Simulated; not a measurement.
GeTe:
```xyz
2
Lattice="0.0000 3.0077 3.0077 3.0077 0.0000 3.0077 3.0077 3.0077 0.0000" Properties=species:S:1:pos:R:3 pbc="T T T"
Ge     0.0000     0.0000     0.0000
Te     3.0077     3.0077     3.0077
```

Relaxed with PBE. Special points in fractions of this cell's reciprocal vectors: Γ (0.000, 0.000, 0.000); X (0.500, 0.000, 0.500); U (0.625, 0.250, 0.625); K (0.375, 0.375, 0.750); L (0.500, 0.500, 0.500); W (0.500, 0.250, 0.750).

Problem. List the band energies nearest the valence-band maximum at these points for plane-wave PAW PBE.

Solution. In eV from the valence-band maximum; about four levels below and three above (degenerate sets whole), none deeper than 8.9 eV; points with the same levels are listed once.

| k | below | above |
|---|---|---|
| Γ | -4.86 -1.63 -1.63 -1.63 | 3.59 3.59 3.59 |
| X | -7.15 -5.52 -3.47 -3.47 | 2.68 5.38 5.38 |
| U | -8.10 -5.08 -2.94 -2.58 | 3.37 3.78 4.62 |
| L | -1.21 -1.21 0.00 | 0.38 0.38 0.60 |
| W | -8.10 -4.70 -4.70 -0.38 | 0.98 5.75 5.75 |

Space group Fm-3m (rock salt). This is a known high-temperature phase of the composition, computed here at zero pressure and temperature. The cell was relaxed with PBE under the symmetry of its start; whether a distortion lowers the energy is not shown. Scalar-relativistic: spin–orbit coupling is off unless named, which matters more the heavier the elements.

Potentials: the later of the program's two PAW sets.
